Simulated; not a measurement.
Consider the following.

NbN:
```cif
data_N2Nb2
_chemical_formula_sum 'Nb2 N2'
_space_group_name_H-M_alt 'P 1'
_space_group_IT_number 1
_cell_length_a 2.98347
_cell_length_b 2.98347
_cell_length_c 5.56824
_cell_angle_alpha 90.000
_cell_angle_beta 90.000
_cell_angle_gamma 120.000
loop_
_space_group_symop_operation_xyz
  'x, y, z'
loop_
_atom_site_label
_atom_site_type_symbol
_atom_site_fract_x
_atom_site_fract_y
_atom_site_fract_z
_atom_site_occupancy
Nb1 Nb 0.66667 0.33333 0.75000 1
Nb2 Nb 0.33333 0.66667 0.25000 1
N1 N 0.00000 0.00000 0.50000 1
N2 N 0.00000 0.00000 0.00000 1
```

This is the PBE-relaxed structure.

### Question
All from plane-wave PAW PBE, unless another level is named. Predict the electronic character.

### Answer
metallic (no gap).

### Question
Next, the density of states at the Fermi level?

### Answer
0.19 states/eV per atom (mean over ±0.08 eV).

### Question
And the formation energy from the elements (no fitted shifts)?

### Answer
-1.11 eV/atom.

### Question
Next, the gap with spin–orbit coupling?

### Answer
none (metallic).

Space group P6_3/mmc (NiAs type). The first step of the workflow began from a Materials Project structure, measured or hypothetical; the Crystallography Open Database files this formula in space group No. 194, but the cells were not matched. It is not the phase usual at ambient conditions (space group No. 225). The cell was relaxed with PBE under the symmetry of its start; of distortions, only those at the zone centre were tested. The run is not spin-polarised. The references are the lowest solids computed at this level, not always the standard phases (solids in place of the gases). Scalar-relativistic: spin–orbit coupling is off unless named, which matters more the heavier the elements.

Potentials: the later of the program's two PAW sets.
